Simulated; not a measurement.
PdF$_{2}$:
```
CELL_PARAMETERS angstrom
      3.95139     0.00000     0.00000
      0.00000     3.95139     0.00000
      0.00000     0.00000    26.00000
ATOMIC_POSITIONS crystal
  Pd 0.00000 0.00000 0.50000
  F  0.50000 0.00000 0.50000
  F  0.00000 0.50000 0.50000
```
The run is spin-polarised, in a weakly ferromagnetic state with a total moment of 0.16 μB per cell, mostly on Pd.
Free-standing layer in the xy plane with vacuum along z and no interaction between images.

Relaxed with r²SCAN+D4. Special points in fractions of this cell's reciprocal vectors: M (0.500, 0.500, 0.000); Γ (0.000, 0.000, 0.000); X (0.000, 0.500, 0.000).

List the band energies nearest the Fermi level at these points for r²SCAN+D4 in a plane-wave PAW code.

In eV from the Fermi level; about four levels below and three above (degenerate sets whole), none deeper than 8.9 eV; … stands for higher levels left out; points with the same levels are listed once.

```tsv
k	below	above
M ↑	-0.37 -0.15 -0.15 -0.07	3.64 …
Γ ↑	-1.48 -1.48 -0.98 -0.62	4.71 5.99 …
X ↑	-1.47 -0.90 -0.62 -0.16	1.30 …
M ↓	-4.60 -4.60 -2.80 -0.33 -0.01	0.01 0.01 3.80
Γ ↓	-1.31 -1.31 -0.93 -0.39	4.72 6.00 …
X ↓	-3.81 -1.30 -0.83 -0.56	0.01 1.46 …
```

Space group P4/mmm (flat square MX2-type). The layer was typed in or built on a layer type; whether it exists free-standing was not checked. It is flat by the symmetry kept. Symmetry was held in the r²SCAN+D4 relaxation; its stability against distortions is not shown here. Spin order of the final state: ferromagnetic, the only order run, not a proven ground state. The cell computed holds one magnetic atom, so no antiferromagnetic order was within reach. Other orbital occupations within this spin state were not tried. No Hubbard U is applied. Scalar-relativistic: spin–orbit coupling is off unless named, which matters more the heavier the elements.

Potentials: the later of the program's two PAW sets.
